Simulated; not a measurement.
## CeP5

Method: r²SCAN, scalar-relativistic; no spin polarisation; PAW, 500 eV, Γ-centred 6×4×6 mesh, 0.05 eV Gaussian smearing. The datasets are the program's generated set soft_2.

```yaml
crystal:
  lattice:
    - [4.73640, 0.00000, -0.11465]
    - [0.00000, 9.53901, 0.00000]
    - [-1.43850, 0.00000, 5.31423]
  atoms:
    - { symbol: Ce, position: [0.43916, 0.25000, 0.11515] }
    - { symbol: Ce, position: [0.56084, 0.75000, 0.88485] }
    - { symbol: P, position: [0.86946, 0.09245, 0.52641] }
    - { symbol: P, position: [0.13054, 0.59245, 0.47359] }
    - { symbol: P, position: [0.13054, 0.90755, 0.47359] }
    - { symbol: P, position: [0.86946, 0.40755, 0.52641] }
    - { symbol: P, position: [0.78923, 0.04829, 0.89172] }
    - { symbol: P, position: [0.21077, 0.54829, 0.10828] }
    - { symbol: P, position: [0.21077, 0.95171, 0.10828] }
    - { symbol: P, position: [0.78923, 0.45171, 0.89172] }
    - { symbol: P, position: [0.22067, 0.25000, 0.56402] }
    - { symbol: P, position: [0.77933, 0.75000, 0.43598] }
```

The chain of runs began from a cell as deposited in COD, expanded in volume.

The run above is the reference. The same cell was run again with other input settings; several of them aren't fit for production, so the rows show the settings' effect and aren't properties of the material.

```tsv
keys changed	outcome	ΔE (meV/atom)	P (GPa)	gap on the mesh (eV)	cell moment (μB)	largest force component (eV/Å)	SCF iterations	rough core-seconds	new warnings
none (reference)	converged	0.0	0.0	metal	–	0.003	–	–	–
scf.convergence.dr2_threshold: 1e-11; hamiltonian.xc: "r2scan" → "pbesol"	converged	–	-2.7	metal	–	0.385	14	120	–
accuracy: "low"; scf.mixing.preconditioner: "resta"; basis.ecutrho_ratio: 4 → 9	converged	0.0	0.0	metal	–	0.003	17	500	–
kpoints.mp_grid.grid: [6, 4, 6] → [9, 6, 9]	converged	0.0	0.0	metal	–	0.003	12	900	–
```

These changes also left energy (to 0.1 meV/atom), pressure, gap, moment and forces as in the reference: crystal.symmetry: {"detect": false}.

ΔE is the energy with the smearing extrapolated to zero. It is left out where the change alters the Hamiltonian or the spin treatment. The varied runs start from atomic densities (corrected by the program's trained start where that serves), with the default search for lower states unless a row changes it.

**Question.** What happens with these changes: basis.ecutwfc: 500 → "300 eV"?

**Answer.** outcome converged, ΔE (meV/atom) 36.7, P (GPa) 0.0, gap on the mesh (eV) metal, largest force component (eV/Å) 0.011, SCF iterations 12, rough core-seconds 200, new warnings cutoff below recommended.

**Question.** What happens with these changes: hamiltonian.dispersion: "d3bjatm"; basis.xc_grid: 3; scf.mixing.algorithm: "broyden"; scf.mixing.beta: 0.1; scf.mixing.ndim: 2?

**Answer.** outcome converged, P (GPa) -1.2, gap on the mesh (eV) metal, largest force component (eV/Å) 0.004, SCF iterations 29, rough core-seconds 600.

The pair part of a dispersion correction pulls inward (a three-body part mostly pushes out), and in metals and ionic crystals with large ions it often overbinds.

Of the reference: No spin–orbit coupling, a notable omission for heavy elements. Spin polarisation wasn't allowed in this run, so with an open shell this may not be the ground state.
